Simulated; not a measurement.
SiW:
```yaml
crystal:
  lattice:
    - [3.03085, 0.00000, 0.00000]
    - [0.00000, 3.03085, 0.00000]
    - [0.00000, 0.00000, 3.03085]
  atoms:
    - { symbol: W, position: [0.00000, 0.00000, 0.00000] }
    - { symbol: Si, position: [0.50000, 0.50000, 0.50000] }
```

This is the PBEsol-relaxed structure.

**Question.** All from PBEsol in a plane-wave PAW code, unless another level is named. Predict the Young's modulus.

**Answer.** 177 GPa.

**Question.** Predict the highest zone-centre frequency.

**Answer.** 284 cm⁻¹.

Space group Pm-3m (CsCl type). A made-up cell: these elements were put on the sites of a structure type; neither database checked (COD, Materials Project) lists it. Its standing as an ambient phase is unchecked. The PBEsol relaxation kept the symmetry of its start; of distortions, only those at the zone centre were tested. The run is not spin-polarised. As this level gives no gap, phonon frequencies hold no LO–TO term and depend on the k-mesh and smearing (Fermi–Dirac, 0.1 eV here). On the denser mesh and wider smearing of the elastic run this cell carries a stress of 0.4 GPa. Spin–orbit coupling is left out wherever it is not named.

Potentials: the earlier of the program's two PAW sets. The files were generated under PBE; for other functionals the program regenerates the frozen cores, and for LDA and PBEsol the local potential too.
